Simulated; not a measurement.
LiSn:
```xyz
6
Lattice="5.1631 0.0000 0.0000 0.0000 3.2284 0.0000 -2.1176 0.0000 7.5122" Properties=species:S:1:pos:R:3 pbc="T T T"
Li     2.3862     1.6142     5.0471
Li     0.6593     1.6142     2.4651
Li     2.5816     1.6142     0.0000
Sn     3.1681     0.0000     2.5452
Sn    -0.1226     0.0000     4.9670
Sn     0.0000     0.0000     0.0000
```

Relaxed with PBE. Special points in fractions of this cell's reciprocal vectors: Γ (0.000, 0.000, 0.000); Z (0.000, 0.500, 0.000); D (0.000, 0.500, 0.500); B (0.000, 0.000, 0.500); A (-0.500, 0.000, 0.500); E (-0.500, 0.500, 0.500); C2 (-0.500, 0.500, 0.000); Y2 (-0.500, 0.000, 0.000).

### Question
List the band energies nearest the Fermi level at these points for PBE in a plane-wave PAW code.

### Answer
In eV from the Fermi level; about four levels below and three above (degenerate sets whole), none deeper than 8.9 eV; points with the same levels are listed once.

| k | below | above |
|---|---|---|
| Γ | -2.81 -2.77 -2.04 -1.46 | 1.08 2.04 3.40 |
| Z | -2.47 -2.37 -0.34 -0.34 | 0.39 0.74 2.68 |
| D | -3.31 -1.24 -0.76 -0.33 | 1.14 1.34 2.12 |
| B | -3.32 -2.97 -1.52 -1.17 | 0.29 0.87 2.09 |
| A | -7.49 -4.29 -2.75 -2.70 | 0.03 0.56 4.05 |
| E | -2.56 -2.43 -0.64 -0.46 | 1.84 2.31 2.64 |
| C2 | -2.77 -2.54 -0.95 -0.71 | 1.97 2.51 2.87 |
| Y2 | -7.89 -4.29 -3.06 -2.84 | 0.78 0.97 3.38 |

Space group P2/m. The workflow started from a Materials Project entry (that database holds measured and hypothetical structures alike); the Crystallography Open Database files this formula in space group No. 10, but the cells were not matched. Whether it is the stable phase at ambient conditions was not checked. The cell was relaxed with PBE under the symmetry of its start; whether a distortion lowers the energy is not shown. Scalar-relativistic: spin–orbit coupling is off unless named, which matters more the heavier the elements.

Potentials: the later of the program's two PAW sets.
